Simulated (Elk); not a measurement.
**Doping La3Ga through the nuclear charge of Ga**

The nuclei carry fractional charges, and the cell as many electrons: an alchemical model of alloying.

The cell is held:

```
cell (Å)
  4.9307 0.0000 0.0000
  0.0000 4.9307 0.0000
  0.0000 0.0000 4.9307
atom  nuclear charge  fractional position
  1  57.00  0.0000 0.5000 0.5000
  2  57.00  0.5000 0.5000 0.0000
  3  57.00  0.5000 0.0000 0.5000
  4  31.00  0.0000 0.0000 0.0000
```

The cell is Materials Project entry mp-20487, used as a structure alone.

Computed with Elk 11.2.3 (with local patches); functional LDA, scalar-relativistic. Settings: a Γ-centred 6×6×6 k mesh, Fermi–Dirac smearing of 0.054 eV, R·Kmax = 7.5, lmax = 8, sphere radii La 3.08, Ga 2.64 bohr, no spin polarisation. Methods: all-electron APW+lo with Dirac cores.

Spin–orbit coupling is left out of the bands (the Dirac cores keep it), which matters for the heavy atoms. Elk's basis wasn't converged run by run.

Atom 4 changes charge, and the electrons follow. A fractional atom takes the basis of the next heavier element. The La 4d5/2 level counts as depth below the Fermi level (valence top where gapped). N(EF) comes from the interpolated density of states, gaps from the mesh and a band path.

```
                              charges  gap (eV)  N(EF), interpolated DOS (states/eV/atom)  sphere electrons − Z, atom 4  interstitial electrons  La 4d5/2 (eV)
                        30.60 (Zn–Ga)      0.00                                      1.32                        -0.860                   5.777          95.51
                        30.80 (Zn–Ga)      0.00                                      1.29                        -0.898                   5.815          95.51
                        30.85 (Zn–Ga)      0.00                                      1.27                        -0.907                   5.824          95.52
                           31.00 (Ga)      0.00                                      1.24                        -0.932                   5.849          95.52
                        31.15 (Ga–Ge)      0.00                                      1.25                             ?                   5.875          95.53
host + 0.15 e on a uniform background      0.00                                      1.24                        -0.918                       ?          95.52
```

(1) What belongs in the row "host + 0.15 e on a uniform background", column "interstitial electrons"?

(2) Fill in "sphere electrons − Z, atom 4" for the row "31.15 (Ga–Ge)".

(3) Test the rigid-band picture on the row 30.85 (Zn–Ga).

Results:

(1) 5.911.

(2) -0.954.

(3) It removes 0.15 electrons a cell. With a mean N(EF) of 5.03 states/eV a cell, rigid bands would move the Fermi level by -0.03 eV. The La 4d5/2 level deepens by 0.00 eV. The two needn't agree, since the added charge also shifts the potential at the watched atom.

Time and hardware: 6 timed runs behind this (inputs of 4 atoms) needed 49 to 51 s of wall time each (median 50 s), on one thread of Arm Neoverse N1. Launch command: `OMP_NUM_THREADS=1 elk`. The machines were shared with other jobs, which can slow a run.
